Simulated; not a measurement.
B6P:
```yaml
crystal:
  lattice:
    - [2.98983, 1.72618, 3.94324]
    - [-2.98983, 1.72618, 3.94324]
    - [0.00000, -3.45236, 3.94324]
  atoms:
    - { symbol: B, position: [0.18390, 0.71751, 0.18390] }
    - { symbol: B, position: [0.81610, 0.28249, 0.81610] }
    - { symbol: B, position: [0.18390, 0.18390, 0.71751] }
    - { symbol: B, position: [0.81610, 0.81610, 0.28249] }
    - { symbol: B, position: [0.71751, 0.18390, 0.18390] }
    - { symbol: B, position: [0.28249, 0.81610, 0.81610] }
    - { symbol: B, position: [0.01277, 0.32656, 0.01277] }
    - { symbol: B, position: [0.98723, 0.67344, 0.98723] }
    - { symbol: B, position: [0.01277, 0.01277, 0.32656] }
    - { symbol: B, position: [0.98723, 0.98723, 0.67344] }
    - { symbol: B, position: [0.32656, 0.01277, 0.01277] }
    - { symbol: B, position: [0.67344, 0.98723, 0.98723] }
    - { symbol: P, position: [0.40515, 0.40515, 0.40515] }
    - { symbol: P, position: [0.59485, 0.59485, 0.59485] }
```

Relaxed with r²SCAN. Special points in fractions of this cell's reciprocal vectors: Γ (0.000, 0.000, 0.000); T (0.500, 0.500, 0.500); H2 (0.706, 0.294, 0.500); H0 (0.500, -0.294, 0.294); L (0.500, 0.000, 0.000); S0 (0.397, -0.397, 0.000); S2 (0.603, 0.000, 0.397); F (0.500, 0.000, 0.500).

Task: List the band energies nearest the valence-band maximum at these points for r²SCAN in a plane-wave PAW code.

Result: In eV from the valence-band maximum; about four levels below and three above (degenerate sets whole), none deeper than 8.9 eV; points with the same levels are listed once.

| k | below | above |
|---|---|---|
| Γ | -0.46 -0.46 -0.07 -0.07 | 4.68 4.75 4.75 |
| T | -1.20 -1.20 -0.83 -0.83 0.00 | 3.24 3.98 4.08 |
| H2 | -1.68 -1.46 -1.43 -0.75 | 3.84 4.05 4.87 |
| L | -1.79 -1.41 -1.38 -0.07 | 2.67 4.13 4.54 |
| S0 | -1.83 -1.72 -0.97 -0.39 | 3.56 4.00 4.69 |
| F | -1.74 -1.50 -0.79 -0.41 | 3.56 4.62 4.83 |

Space group R-3m. The first step of the workflow began from a Materials Project structure, measured or hypothetical; the Crystallography Open Database copy checked does not list it. Its standing as an ambient phase is unchecked. Symmetry was held in the r²SCAN relaxation; whether a distortion lowers the energy is not shown.

Potentials: the later of the program's two PAW sets.
